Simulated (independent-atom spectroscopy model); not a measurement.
**Ion backscattering of GdAlCu**

Material: GdAlCu, density 7.087 g/cm³ (from a DFT-relaxed cell). Calculated for a thin film: kinematic factor at the mean atomic weight, Rutherford cross section in the laboratory frame with L'Ecuyer screening, area = atoms × cross section. Energy loss, isotope splitting and nuclear resonances are left out, resolution is ideal, and atoms about as light as the ion give no peak.

Conditions: 1.5 MeV ⁴He ions, scattering angle 165°.

```csv
energy (keV),assignment,relative intensity,kinematic factor,cross section (b/sr)
833,Al,4.0,0.5556,0.385
1171,Cu,20.6,0.7804,1.98
1357,Gd,100.0,0.9047,9.59
```

Task: How do the shares of the listed intensity compare with the atomic fractions?

Result: Gd: 80.2 % of the intensity, 33.3 % of the atoms; Cu: 16.5 % of the intensity, 33.3 % of the atoms; Al: 3.2 % of the intensity, 33.3 % of the atoms. The Rutherford cross section grows roughly as Z².
